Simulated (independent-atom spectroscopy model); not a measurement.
X-ray reflectivity of CoSi₂ / Zr / PbS / Al₂O₃ / GaN

Simulated: specular X-ray reflectivity by Parratt recursion with Névot-Croce roughness and Henke factors; no beam divergence or background; θ is the grazing angle of incidence, not 2θ. Photon energy 8047.8 eV; layers from the top.

```tsv
layer	density (g/cm³)	thickness (nm)	roughness of its top (nm)
CoSi₂	4.22	5.62	0.72
Zr	5.85	1.92	0.54
PbS	7.34	26.8	0.48
Al₂O₃	3.58	4.24	0.81
GaN	6.15	substrate	0.91
```

| θ (°) | log₁₀ R |
| --- | --- |
| 0.08 | -0.02 |
| 0.11 | -0.03 |
| 0.14 | -0.04 |
| 0.17 | -0.05 |
| 0.2 | -0.06 |
| 0.23 | -0.08 |
| 0.26 | -0.10 |
| 0.29 | -0.14 |
| 0.32 | -0.23 |
| 0.35 | -0.50 |
| 0.38 | -1.56 |
| 0.41 | -1.50 |
| 0.44 | -2.95 |
| 0.47 | -2.02 |
| 0.5 | -2.95 |
| 0.53 | -2.27 |
| 0.56 | -1.95 |
| 0.59 | -2.53 |
| 0.62 | -2.74 |
| 0.65 | -2.14 |
| 0.68 | -2.27 |
| 0.71 | -2.96 |
| 0.74 | -2.75 |
| 0.77 | -2.50 |
| 0.8 | -2.75 |
| 0.83 | -3.34 |
| 0.86 | -3.20 |
| 0.89 | -3.09 |
| 0.92 | -3.36 |
| 0.95 | -3.85 |
| 0.98 | -3.89 |
| 1.01 | -3.85 |
| 1.04 | -3.99 |
| 1.07 | -4.27 |
| 1.1 | -4.57 |
| 1.13 | -4.30 |
| 1.16 | -4.14 |
| 1.19 | -4.40 |
| 1.22 | -4.97 |
| 1.25 | -4.42 |

The reflectivity stays below one half from 0.35° on. Away from its ends the grid shows 9 minima deeper than 0.02 in log₁₀ R, and log₁₀ R is -4.4 at 1.25°. Above the critical angle this step would barely resolve the fastest fringes.
